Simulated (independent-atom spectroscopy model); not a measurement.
Calculated for a thin film: kinematic factor at the mean atomic weight, Rutherford cross section in the laboratory frame with L'Ecuyer screening, area = atoms × cross section. Energy loss, isotope splitting and nuclear resonances are left out, resolution is ideal, and atoms about as light as the ion give no peak. Conditions: 2 MeV ⁴He ions, scattering angle 150°.

Problem. Every element of the compound shows at least one peak. Which elements are present, and in what ratio?

```csv
energy (keV),relative intensity
1376,19.3
1550,76.4
1628,100.0
```

In this model the signal per atom, relative to the largest, is 0.387 for the peak at 1376, 0.764 for the peak at 1550, 1.00 for the peak at 1628.

Solution. CaNi₂Ge₂. Assignments: 1376 Ca, 1550 Ni, 1628 Ge. Intensity over signal per atom gives Ca 19.3/0.387 ≈ 50, Ni 76.4/0.764 ≈ 100, Ge 100.0/1.00 ≈ 100, in the ratio 1 : 2 : 2.
